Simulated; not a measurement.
TiFe:
```
TiFe
1.0
    2.95439     0.00000     0.00000
    0.00000     2.95439     0.00000
    0.00000     0.00000     2.95439
Ti Fe
1 1
Cartesian
  0.00000   0.00000   0.00000
  1.47719   1.47719   1.47719
```

Relaxed with PBE.

Problem. Which orbitals make up the states near the Fermi level at the PBE level (PAW)?

Solution. Within 0.5 eV of the Fermi level: Fe 3d 57 %, Ti 3d 32 %, outside the projected shells 6 %. Projections are on Löwdin-orthogonalised atomic valence shells; empty p or d shells of many metals are not among them.

Problem. Tabulate the density of states.

Solution. States/eV per cell of 2 atoms, in 0.25 eV bins, energy from the Fermi level.

```
E (eV)  total  Fe 3d  Ti 3d  Ti 4s
------  -----  -----  -----  -----
-7.60    0.00   0.00   0.00   0.00
-7.35    0.04   0.00   0.00   0.02
-7.10    0.08   0.00   0.00   0.05
-6.85    0.11   0.00   0.00   0.06
-6.60    0.14   0.00   0.00   0.07
-6.35    0.16   0.00   0.00   0.09
-6.10    0.19   0.00   0.00   0.10
-5.85    0.22   0.00   0.01   0.11
-5.60    0.25   0.01   0.01   0.12
-5.35    0.28   0.01   0.01   0.13
-5.10    0.33   0.02   0.02   0.15
-4.85    0.38   0.03   0.03   0.16
-4.60    0.46   0.04   0.05   0.17
-4.35    0.60   0.08   0.10   0.18
-4.10    1.34   0.33   0.42   0.19
-3.85    1.28   0.32   0.39   0.14
-3.60    1.33   0.55   0.46   0.11
-3.35    2.39   1.10   0.79   0.31
-3.10    3.52   1.82   1.14   0.32
-2.85    2.51   1.45   0.77   0.16
-2.60    1.87   1.22   0.50   0.07
-2.35    1.63   1.13   0.41   0.01
-2.10    6.13   4.35   1.58   0.01
-1.85    3.95   2.83   0.93   0.02
-1.60    4.29   3.06   0.94   0.05
-1.35    5.68   4.03   1.16   0.14
-1.10    4.52   3.17   0.89   0.19
-0.85    2.26   1.65   0.33   0.09
-0.60    1.25   0.88   0.17   0.06
-0.35    0.48   0.19   0.14   0.04
-0.10    0.43   0.16   0.17   0.02
0.15     0.87   0.53   0.27   0.01
0.40     2.48   1.55   0.79   0.02
0.65     3.86   1.89   1.67   0.08
0.90     4.11   1.49   2.36   0.06
1.15     4.04   1.22   2.54   0.03
1.40     4.16   1.14   2.70   0.02
1.65     3.27   0.59   2.40   0.03
1.90     2.00   0.29   1.62   0.02
2.15     1.43   0.22   1.13   0.03
2.40     1.36   0.22   1.05   0.03
2.65     2.60   0.37   2.13   0.03
2.90     4.22   0.67   3.43   0.04
3.15     2.62   0.41   2.08   0.04
3.40     0.88   0.08   0.67   0.04
3.65     0.39   0.06   0.20   0.04
3.90     0.42   0.05   0.21   0.04
4.15     0.55   0.04   0.26   0.08
4.40     1.16   0.04   0.57   0.31
4.65     0.87   0.04   0.35   0.20
```

Space group Pm-3m (CsCl type). The workflow started from a Materials Project entry (that database holds measured and hypothetical structures alike); the Crystallography Open Database files this formula in space group No. 221, but the cells were not matched. Whether it is the stable phase at ambient conditions was not checked. Symmetry was held in the PBE relaxation; whether a distortion lowers the energy is not shown. No spin polarisation was allowed.

Potentials: the later of the program's two PAW sets.
